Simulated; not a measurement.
A starting guess for GaN:

```xyz
12
Lattice="5.3781 0.0000 0.0000 0.0000 5.3781 0.0000 0.0000 0.0000 5.3781" Properties=species:S:1:pos:R:3 pbc="T T T"
Ga     1.3445     0.0000     2.6890
Ga     2.6890     1.3445     0.0000
Ga     2.6890     4.0336     0.0000
Ga     4.0336     0.0000     2.6890
Ga     0.0000     2.6890     4.0336
Ga     0.0000     2.6890     1.3445
N      1.3445     2.6890     0.0000
N      0.0000     1.3445     2.6890
N      0.0000     4.0336     2.6890
N      4.0336     2.6890     0.0000
N      2.6890     0.0000     4.0336
N      2.6890     0.0000     1.3445
```

Question: What pressure does the unnamed program at the PBE level (PAW) find here?

Answer: 18.3 GPa.

Question: Cell and atoms are relaxed under the start's symmetry. What changes?

Answer: The volume grows by 11.2 % and the energy changes by -75 meV/atom; space group Pm-3n. Structure at the end of this first relaxation, on a coarse k-mesh:
```xyz
12
Lattice="5.5711 0.0000 0.0000 0.0000 5.5711 0.0000 0.0000 0.0000 5.5711" Properties=species:S:1:pos:R:3 pbc="T T T"
Ga     1.3928     0.0000     2.7855
Ga     2.7855     1.3928     0.0000
Ga     2.7855     4.1783     0.0000
Ga     4.1783     0.0000     2.7855
Ga     0.0000     2.7855     4.1783
Ga     0.0000     2.7855     1.3928
N      1.3928     2.7855     0.0000
N      0.0000     1.3928     2.7855
N      0.0000     4.1783     2.7855
N      4.1783     2.7855     0.0000
N      2.7855     0.0000     4.1783
N      2.7855     0.0000     1.3928
```

The start of the workflow was typed in or built on a structure type; neither database checked (COD, Materials Project) lists it. It is not the phase usual at ambient conditions (space group No. 186, 216). Symmetry was held in the PBE relaxation; its stability against distortions is not shown here.

Potentials: the later of the program's two PAW sets.
